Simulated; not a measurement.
W2NS2:
```yaml
crystal:
  lattice:
    - [3.03166, 0.00000, 0.00000]
    - [-1.51583, 2.62549, 0.00000]
    - [0.00000, 0.00000, 38.00000]
  atoms:
    - { symbol: S, position: [0.33333, 0.66667, 0.41982] }
    - { symbol: W, position: [0.66667, 0.33333, 0.46309] }
    - { symbol: N, position: [0.00000, 0.00000, 0.50000] }
    - { symbol: W, position: [0.33333, 0.66667, 0.53691] }
    - { symbol: S, position: [0.66667, 0.33333, 0.58018] }
```
Free-standing layer in the xy plane with vacuum along z and no interaction between images.

Relaxed with PBE.

Q: All from plane-wave PAW PBE, unless another level is named. Give the highest zone-centre frequency.

A: 438 cm⁻¹.

Q: Predict the dynamical stability at Γ.

A: no clearly imaginary mode.

Space group P-3m1 (M2XT2 MXene (fcc sites)-type). The layer was typed in or built on a layer type; whether it exists free-standing was not checked. The cell was relaxed with PBE under the symmetry of its start. The workflow began spin-polarised and lost its moments. As this level gives no gap, phonon frequencies hold no LO–TO term and depend on the k-mesh and smearing (Fermi–Dirac, 0.1 eV here). Scalar-relativistic: spin–orbit coupling is off unless named, which matters more the heavier the elements.

Potentials: the later of the program's two PAW sets.
